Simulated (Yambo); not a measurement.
Yambo run on SrO2 (space group I4/mmm, No. 139) under isotropic strain of -3 % on all lattice vectors. The wavefunctions come from this Quantum ESPRESSO step (PBEsol, PseudoDojo standard norm-conserving files, scalar-relativistic):

```
&CONTROL
  calculation = 'nscf'
  pseudo_dir = './pseudo'
  outdir = './out'
/
&SYSTEM
  ibrav = 0
  nat = 3
  ntyp = 2
  ecutwfc = 84.0
  ecutrho = 336.0
  occupations = 'fixed'
  force_symmorphic = .true.
  nbnd = 81
/
&ELECTRONS
  conv_thr = 3.0000000000000004e-09
  diago_full_acc = .true.
  diago_thr_init = 1e-08
/
ATOMIC_SPECIES
O 15.9990 O.upf
Sr 87.6200 Sr.upf
CELL_PARAMETERS angstrom
 -1.703131255452   1.703131255452   3.207601971189
  1.703131255452  -1.703131255452   3.207601971189
  1.703131255452   1.703131255452  -3.207601971189
ATOMIC_POSITIONS crystal
O   0.385715487900   0.385715487900   0.000000000000
O   0.614284512100   0.614284512100  -0.000000000000
Sr  -0.000000000000   0.000000000000  -0.000000000000
K_POINTS automatic
6 6 6 0 0 0
```

Yambo input:

```
rim_cut
gw0
dyson
el_el_corr
HF_and_locXC
ppa
em1d
RandQpts= 1000000
RandGvec= 1 Ry
EXXRLvcs= 84 Ry
VXCRLvcs= 336 Ry
Chimod= "HARTREE"
% BndsRnXp
 1 | 80 |
%
NGsBlkXp= 8 Ry
% LongDrXp
 1.0 | 1.0 | 1.0 |
%
PPAPntXp= 27.2114 eV
% GbndRnge
 1 | 80 |
%
GTermKind= "BG"
DysSolver= "n"
ExtendOut
% QPkrange
 1 | 1 | 11 | 12 |
 12 | 12 | 11 | 12 |
 30 | 30 | 11 | 12 |
%
```

k points by index: 1 = Γ, 12 = N, 30 = Z.

The o-*.qp file then holds:

```
#    K-point    Band    Eo [eV]    E [eV]    E-Eo [eV]    Vxc [eV]    Vnlxc [eV]    Sc|Eo [eV]    Sc|E [eV]    dSc/dw|Eo [eV]    Re(Z)    Im(Z)
#
    1    11    -1.488064    -2.895240    -1.407176    -18.17270    -24.17749    4.277744    4.597612    -6.182319    0.814836    -0.004915
    1    12    3.860525    5.105547    1.245022    -10.91536    -5.352282    -4.125885    -4.318060    -4.199969    0.866291    -0.680204E-3
    12    11    -0.433547    -1.697766    -1.264219    -19.79223    -25.75500    4.396855    4.698557    -6.494327    0.807321    0.001091
    12    12    3.277059    5.073377    1.796317    -17.78067    -11.31137    -4.282675    -4.672983    -5.912297    0.821508    -0.838421E-3
    30    11    0.000000    -1.187081    -1.187081    -20.33978    -26.19678    4.380136    4.669918    -6.642182    0.803796    -0.849657E-3
    30    12    2.685730    3.764395    1.078664    -10.29957    -5.113754    -3.944854    -4.107156    -4.094106    0.869220    -0.719976E-3
```
(The two width columns are left out.) Convergence of these settings isn't established.

Geometry strained from the cell relaxed with PBEsol, atoms relaxed again.
